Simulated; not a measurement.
Starting cell, Na2Se (anti-fluorite):

```yaml
crystal:
  lattice:
    - [0.00000, 3.32212, 3.32212]
    - [3.32212, 0.00000, 3.32212]
    - [3.32212, 3.32212, 0.00000]
  atoms:
    - { symbol: Na, position: [0.25000, 0.25000, 0.25000] }
    - { symbol: Na, position: [0.75000, 0.75000, 0.75000] }
    - { symbol: Se, position: [0.00000, 0.00000, 0.00000] }
```

The atoms are displaced by Q × the pattern below (from a DFPT mode at Γ, largest move 1; Q in Å), at fixed cell. It is one choice among 3 degenerate patterns.

```
atom      x      y       z
----  -----  -----  ------
Na1   0.000  0.000   1.000
Na2   0.000  0.000   1.000
Se3   0.000  0.000  -0.582
```

These are LDA (plane waves to 420 eV, PAW, scalar-relativistic) values and carry that method's errors. k mesh 9×9×9 (Γ-centred), Fermi-Dirac smearing 0.05 eV. The energy includes the smearing's −TS. Na2Se was relaxed with its symmetry unable to fall. ΔE is measured from the undisplaced structure.

```csv
Q (Å),ΔE (meV/cell)
-0.180,122.0
-0.150,85.0
-0.120,54.6
-0.090,30.8
-0.060,withheld
-0.030,3.4
0.000,0.0
0.030,3.4
0.060,withheld
0.090,30.8
0.120,54.6
0.150,85.0
0.180,122.0
```

### Question
Fit an even polynomial form (powers 2, 4) to the given rows and predict ΔE at Q = 0.060.

### Answer
Least squares on the 11 given rows: ΔE = (3811)·Q² + (-1425)·Q⁴, in meV/cell with Q in Å; root-mean-square residual 0.02 meV/cell. At 0.060 the fit gives 13.7 meV/cell; the calculation gives 13.7 meV/cell, the same to the digits shown. The quadratic term alone would give 13.7 meV/cell.

(For displaced atoms, the force is minus the slope of the energy, and its curvature is a force constant, which sets phonon frequencies.)
